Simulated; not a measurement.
Input:

Input:
```yaml
crystal:
  lattice:
    - [-3.0209400871, 3.0209400871, 5.9549574666]
    - [3.0209400871, -3.0209400871, 5.9549574666]
    - [3.0209400871, 3.0209400871, -5.9549574666]
  atoms:
    - { symbol: Al, position: [0.25, 0.75, 0.5] }
    - { symbol: Al, position: [0.5, 0.5, 0.0] }
    - { symbol: Zn, position: [0.0, 0.0, 0.0] }
    - { symbol: Te, position: [0.6270054199, 0.1311118323, 0.0216560482] }
    - { symbol: Te, position: [0.8688881677, 0.8905442159, 0.4958935876] }
    - { symbol: Te, position: [0.1094557841, 0.6053493717, 0.9783439518] }
    - { symbol: Te, position: [0.3946506283, 0.3729945801, 0.5041064124] }
kpoints:
  mp_grid: { grid: [7, 7, 7] }
hamiltonian:
  xc: r2scan
  pseudopotentials: { kind: paw }
scf:
  occupations: { method: gaussian, width: 0.01 }
relax:
  f_tol: 0.01
  max_steps: 60
  cell: { stress_tol: 0.008 }
output: { eigenvalues: true }
```

Output (shortened):

```
Pseudopotential: Al, paw, valence charge 3
Pseudopotential: Zn, paw, valence charge 12
Pseudopotential: Te, paw, valence charge 16
Functional definition: r2SCAN
Crystal: 7 atoms, lattice volume = 217.382 Å³
Basis set: ecut = 500 eV, 5509 PW (Γ), exchange–correlation on 216×216×216 points (64 copies of the dense FFT grid, shifted against one another)
Bands: 50, of which v1, the nominal top of the filled ones, is band 41 counted from 1 (40 counted from 0)
Symmetry: 4 space group operations
Space group: I-4 (ITA 82), of the structure as read, at distance tolerance 6.0e-5 Å
k-points: 52 of 343 (time reversal used)
SCF iter   1: F=—  HF=-32389.807572 eV  |F-HF|=—  |Δ(HF+E_count)|=         —  Δρ=6.88e-3  dr2=7.74e-2  dr2_τ=1.45e-2  ethr=1.77e-3  ⟨swp⟩=8.2  Hψ=11336  notcnv=0
preconditioner: auto → Resta (q_TF=auto, 2.319 Å⁻¹)
SCF iter   2: F=—  HF=-32389.842000 eV  |F-HF|=—  |Δ(HF+E_count)|=   3.44e-2  Δρ=1.78e-3  dr2=1.26e-2  dr2_τ=2.38e-4  ethr=9.44e-5  ⟨swp⟩=3.0  Hψ=4553  notcnv=0  defer=164
SCF iter   3: F=—  HF=-32389.838826 eV  |F-HF|=—  |Δ(HF+E_count)|=   3.17e-3  Δρ=1.74e-3  dr2=5.80e-3  dr2_τ=4.66e-5  ethr=1.53e-5  ⟨swp⟩=2.5  Hψ=3696  notcnv=0  defer=164
SCF iter   4: F=—  HF=-32389.838005 eV  |F-HF|=—  |Δ(HF+E_count)|=   8.21e-4  Δρ=3.01e-4  dr2=1.76e-4  dr2_τ=5.15e-6  ethr=7.07e-6  ⟨swp⟩=3.0  Hψ=3941  notcnv=0  defer=164
SCF iter   5: F=—  HF=-32389.838047 eV  |F-HF|=—  |Δ(HF+E_count)|=   4.17e-5  Δρ=1.13e-4  dr2=2.94e-5  dr2_τ=5.96e-7  ethr=2.15e-7  ⟨swp⟩=3.0  Hψ=5353  notcnv=0  defer=164
SCF iter   6: F=—  HF=-32389.838044 eV  |F-HF|=—  |Δ(HF+E_count)|=   2.30e-6  Δρ=4.21e-5  dr2=4.86e-6  dr2_τ=4.41e-8  ethr=3.59e-8  ⟨swp⟩=2.1  Hψ=4561  notcnv=0  defer=164
SCF iter   7: F=—  HF=-32389.838045 eV  |F-HF|=—  |Δ(HF+E_count)|=   9.78e-7  Δρ=7.10e-6  dr2=1.23e-7  dr2_τ=1.49e-9  ethr=5.93e-9  ⟨swp⟩=3.0  Hψ=4567  notcnv=0  defer=164
SCF iter   8: F=-32389.838045 eV  HF=-32389.838045 eV  |F-HF|=5.09e-9  |Δ(HF+E_count)|=   1.26e-7  Δρ=2.67e-6  dr2=2.05e-8  dr2_τ=1.36e-10  ethr=1.22e-10  ⟨swp⟩=12.0  Hψ=12552  notcnv=0
SCF 1 converged in 8 iterations: F = -32389.838045 eV  dr2 = 2.05e-8
relax step   1: F+E_penalty+E_count = -32389.83804545 eV  Δ(F+E_penalty+E_count) = +0.000e0 eV  max|allowed force component| = 8.756e-4 eV/Å  Δτ_max = 0.0000 Å  P = -0.001 GPa  Ω = 217.382 Å³  (8 SCF iters, dr2 threshold 1.00e-7 eV, accepted)
Crystal: 7 atoms, lattice volume = 217.345 Å³
iter 1 solved again at ethr=1.37e-9 eV; its pass at ethr=3.10e-3 eV (dr2=1.12e-6 eV) is discarded
SCF iter   1: F=—  HF=-32389.838046 eV  |F-HF|=—  |Δ(HF+E_count)|=         —  Δρ=2.53e-5  dr2=1.37e-6  dr2_τ=8.90e-6  ethr=1.37e-9  ⟨swp⟩=3.5  Hψ=13454  notcnv=0
preconditioner: auto → Resta (q_TF=auto, 2.319 Å⁻¹)
SCF iter   2: F=—  HF=-32389.838054 eV  |F-HF|=—  |Δ(HF+E_count)|=   7.42e-6  Δρ=1.70e-5  dr2=5.53e-7  dr2_τ=4.08e-9  ethr=1.37e-9  ⟨swp⟩=2.2  Hψ=3989  notcnv=0
SCF iter   3: F=—  HF=-32389.838054 eV  |F-HF|=—  |Δ(HF+E_count)|=   2.17e-7  Δρ=4.07e-6  dr2=4.13e-8  dr2_τ=1.08e-9  ethr=6.75e-10  ⟨swp⟩=2.0  Hψ=3692  notcnv=0
SCF iter   4: F=—  HF=-32389.838054 eV  |F-HF|=—  |Δ(HF+E_count)|=   2.80e-8  Δρ=3.38e-6  dr2=1.31e-8  dr2_τ=1.76e-10  ethr=5.04e-11  ⟨swp⟩=2.0  Hψ=3692  notcnv=0
SCF iter   5: F=—  HF=-32389.838054 eV  |F-HF|=—  |Δ(HF+E_count)|=   2.64e-9  Δρ=1.21e-6  dr2=2.46e-9  dr2_τ=4.15e-11  ethr=1.59e-11  ⟨swp⟩=2.0  Hψ=3452  notcnv=0
SCF iter   6: F=-32389.838054 eV  HF=-32389.838054 eV  |F-HF|=8.37e-11  |Δ(HF+E_count)|=   3.01e-9  Δρ=2.42e-7  dr2=1.16e-10  dr2_τ=3.62e-12  ethr=1.00e-12  ⟨swp⟩=5.0  Hψ=8942  notcnv=0
SCF 2 converged in 6 iterations: F = -32389.838054 eV  dr2 = 1.16e-10
relax step   2: F+E_penalty+E_count = -32389.83805411 eV  Δ(F+E_penalty+E_count) = -8.664e-6 eV  max|allowed force component| = 1.474e-3 eV/Å  Δτ_max = 0.0004 Å  P = +0.000 GPa  Ω = 217.345 Å³  energy of the carried Pulay correction = +3.371e-6 eV  (6 SCF …
Crystal: 7 atoms, lattice volume = 217.345 Å³
iter 1 solved again at ethr=4.00e-7 eV; its pass at ethr=3.10e-3 eV (dr2=3.28e-4 eV) is discarded
SCF iter   1: F=—  HF=-32389.838056 eV  |F-HF|=—  |Δ(HF+E_count)|=         —  Δρ=1.48e-6  dr2=4.88e-9  dr2_τ=3.14e-10  ethr=4.00e-7  ⟨swp⟩=3.7  Hψ=18123  notcnv=0
preconditioner: auto → Resta (q_TF=auto, 2.319 Å⁻¹)
SCF iter   2: F=—  HF=-32389.838053 eV  |F-HF|=—  |Δ(HF+E_count)|=   3.52e-6  Δρ=1.27e-6  dr2=2.97e-9  dr2_τ=1.94e-10  ethr=5.96e-12  ⟨swp⟩=4.0  Hψ=7738  notcnv=0
SCF iter   3: F=—  HF=-32389.838053 eV  |F-HF|=—  |Δ(HF+E_count)|=  8.26e-10  Δρ=5.95e-7  dr2=8.06e-10  dr2_τ=3.76e-11  ethr=3.63e-12  ⟨swp⟩=2.0  Hψ=2860  notcnv=0
SCF iter   4: F=—  HF=-32389.838053 eV  |F-HF|=—  |Δ(HF+E_count)|=  1.06e-10  Δρ=3.80e-7  dr2=3.23e-10  dr2_τ=1.03e-11  ethr=1.00e-12  ⟨swp⟩=1.4  Hψ=2623  notcnv=0
SCF iter   5: F=—  HF=-32389.838053 eV  |F-HF|=—  |Δ(HF+E_count)|=  2.55e-11  Δρ=3.77e-8  dr2=3.27e-12  dr2_τ=4.78e-14  ethr=1.00e-12  ⟨swp⟩=2.0  Hψ=3267  notcnv=0
SCF iter   6: F=-32389.838053 eV  HF=-32389.838053 eV  |F-HF|=1.09e-11  |Δ(HF+E_count)|=  1.46e-11  Δρ=1.81e-8  dr2=7.89e-13  dr2_τ=8.59e-15  ethr=1.00e-12  ⟨swp⟩=6.0  Hψ=10815  notcnv=0
SCF 3 converged in 6 iterations: F = -32389.838053 eV  dr2 = 7.89e-13
relax step   3: F+E_penalty+E_count = -32389.83805272 eV  Δ(F+E_penalty+E_count) = +1.397e-6 eV  max|allowed force component| = 1.474e-3 eV/Å  Δτ_max = 0.0000 Å  P = +0.000 GPa  Ω = 217.345 Å³  stress off target by 5.74e-4 GPa  SCF on the basis re-selected at …
basis re-selected at this cell: Δ(F+E_penalty+E_count) = +1.397e-6 eV, ΔP =  0.000 GPa vs the last step
the relaxation is at rest under the 4 symmetry operations that the run kept from its start: a minimum is not shown …
SCF converged after 6 iterations
Free energy (F): -32389.838053 eV
Harris-Foulkes:  -32389.838053 eV  (|F-HF|=1.09e-11)
Internal energy: -32389.838053 eV  (E = F + TS)
E sigma→0 (E₀):  -32389.838053 eV
Fermi energy:    6.885784 eV
--- Per-component energies (eV) ---
  E_band       = -1207.189217
  E_kinetic    = 895.830447
  E_local      = -8140.852290  (includes V_loc(G=0)·N_el)
  E_nonlocal   = -603.300875
  E_hartree    = 4577.316938
  E_xc         = -656.522549
  E_vxc        = -559.842082  (∫ρ·V_xc dr)
  E_paw        = -21543.671164  (= ΣΔE_a)
  E_vpaw       = -1986.094140  (= ΣTr[D̂ρ^β])
  E_aug_tail   = -0.000213  (compensation charges beyond the density's cutoff)
  E_vtau       = 32.436129  (kinetic-family band-sum trace: ∫τ·v_τ [+ j·A + Jᵃ·Aᵃ] dr)
  E_ewald      = -6919.474933
  E_core_change = 0.836587  (= ΣΔE_core)
  E_smearing   =  0.000000  (= −TS)
  E_closure    =  0.000000  (closes the sum)
  Σ components = -32389.838053   (vs F -32389.838053, Δ=0.00e0)
  [band-id]    e_kinetic+e_local+e_nonlocal+2·e_hartree+e_vxc+e_vpaw+e_augmentation_tail+e_vtau = -1207.189149   (vs E_band -1207.189217, Δ=6.79e-5)
--- Forces (eV/Å), atoms counted from 1 ---
  atom   1  Al     0.00000000     0.00000000     0.00000000
  atom   2  Al     0.00000000     0.00000000     0.00000000
  atom   3  Zn     0.00000000     0.00000000     0.00000000
  atom   4  Te    -0.00081917    -0.00147432    -0.00054784
  atom   5  Te    -0.00147432     0.00081917     0.00054784
  atom   6  Te     0.00081917     0.00147432    -0.00054784
  atom   7  Te     0.00147432    -0.00081917     0.00054784
  max |Σ_I F_I| component: 4.23e-17 eV/Å
--- Stress (GPa, compression-positive) ---
        0.000574       0.000000       0.000000
        0.000000       0.000574       0.000000
        0.000000       0.000000       0.000196
  P = ⅓ Tr σ = 0.0004 GPa (0.004 kbar)
--- Band table (eV; the first three rows and the last of 52) ---
  k-point 0: bands = ["-30.9673", "-30.9666", "-30.9654", "-30.9654", "-30.9621", "-30.9616", "-30.9613", "-30.9613", "-30.8900", "-30.8893", "-30.8889", "-30.8889", "-30.8726", "-30.8717", "-30.8716", "-30.8716", "-30.8536", "-30.8525", "-30.8519", …
  k-point 1: bands = ["-30.9671", "-30.9665", "-30.9655", "-30.9654", "-30.9620", "-30.9616", "-30.9614", "-30.9613", "-30.8899", "-30.8892", "-30.8890", "-30.8889", "-30.8726", "-30.8718", "-30.8716", "-30.8715", "-30.8535", "-30.8525", "-30.8520", …
  k-point 2: bands = ["-30.9668", "-30.9662", "-30.9659", "-30.9655", "-30.9620", "-30.9617", "-30.9616", "-30.9612", "-30.8897", "-30.8893", "-30.8891", "-30.8889", "-30.8726", "-30.8719", "-30.8716", "-30.8714", "-30.8532", "-30.8524", "-30.8522", …
  k-point 51: bands = ["-30.9671", "-30.9670", "-30.9653", "-30.9653", "-30.9624", "-30.9614", "-30.9614", "-30.9610", "-30.8898", "-30.8894", "-30.8889", "-30.8889", "-30.8729", "-30.8716", "-30.8716", "-30.8713", "-30.8543", "-30.8520", "-30.8519", …
--- Relaxed structure (2 steps of the walk, 2 accepted, 1 SCFs on fresh bases) ---
  F+E_penalty+E_count = -32389.83805272 eV   max|allowed force component| = 1.474e-3 eV/Å   (the final SCF, on the basis selected at the relaxed cell)
  cell:  # Å, volume = 217.3455 Å³
    - [-3.021394822091392, 3.021394822091392, 5.952174820242499]
    - [3.021394822091392, -3.021394822091392, 5.952174820242499]
    - [3.021394822091392, 3.021394822091392, -5.952174820242499]
  atoms:
    - { symbol: Al, position: [0.25, 0.75, 0.49999999999999994] }
    - { symbol: Al, position: [0.5000000000000001, 0.5000000000000001, 0.0] }
    - { symbol: Zn, position: [0.0, 0.0, 0.0] }
    - { symbol: Te, position: [0.6270468649326438, 0.13112951461586278, 0.02174626611828981] }
    - { symbol: Te, position: [0.8688704853841376, 0.8906167515024273, 0.495917350316781] }
    - { symbol: Te, position: [0.10938324849757283, 0.6053005988143539, 0.9782537338817103] }
    - { symbol: Te, position: [0.39469940118564606, 0.3729531350673562, 0.5040826496832189] }
```

Cost: around 10 core-minutes (rough) on shared cores.

The workflow started from a Materials Project entry (that database holds measured and hypothetical structures alike); the Crystallography Open Database files this formula in space group No. 82, but the cells were not matched. Its standing as an ambient phase is unchecked. The r²SCAN relaxation kept the symmetry of its start; whether a distortion lowers the energy is not shown. Scalar-relativistic: spin–orbit coupling is off unless named, which matters more the heavier the elements.

Potentials: the later of the program's two PAW sets.

The program is a plane-wave DFT code.
